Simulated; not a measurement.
A starting guess for TlBr:

```yaml
crystal:
  lattice:
    - [4.97670, 0.00000, 0.00000]
    - [-2.48835, 4.30995, 0.00000]
    - [0.00000, 0.00000, 6.93630]
  atoms:
    - { symbol: Tl, position: [0.00000, 0.00000, 0.00000] }
    - { symbol: Tl, position: [0.00000, 0.00000, 0.50000] }
    - { symbol: Br, position: [0.33333, 0.66667, 0.25000] }
    - { symbol: Br, position: [0.66667, 0.33333, 0.75000] }
```

### Question
What pressure does the unnamed program at the PBE level (PAW) find here?

### Answer
0.7 GPa.

### Question
Cell and atoms are relaxed under the start's symmetry. What changes?

### Answer
The volume grows by 4.3 % and the energy changes by -48 meV/atom; space group P6_3/mmc. Structure at the end of this first relaxation, on a coarse k-mesh:
```yaml
crystal:
  lattice:
    - [4.67141, 0.00000, 0.00000]
    - [-2.33570, 4.04556, 0.00000]
    - [0.00000, 0.00000, 8.21189]
  atoms:
    - { symbol: Tl, position: [0.00000, 0.00000, 0.00000] }
    - { symbol: Tl, position: [0.00000, 0.00000, 0.50000] }
    - { symbol: Br, position: [0.33333, 0.66667, 0.25000] }
    - { symbol: Br, position: [0.66667, 0.33333, 0.75000] }
```

The cell is a constructed one: a structure type filled with these elements; neither database checked (COD, Materials Project) lists it. COD files the formula under space group No. 221, so this cell is another polymorph or a model. Its standing as an ambient phase is unchecked. The cell was relaxed with PBE under the symmetry of its start; its stability against distortions is not shown here. Tl and Br form a three-dimensional ionic network here; no dispersion correction is included. Spin–orbit coupling is left out wherever it is not named.

Potentials: the later of the program's two PAW sets.
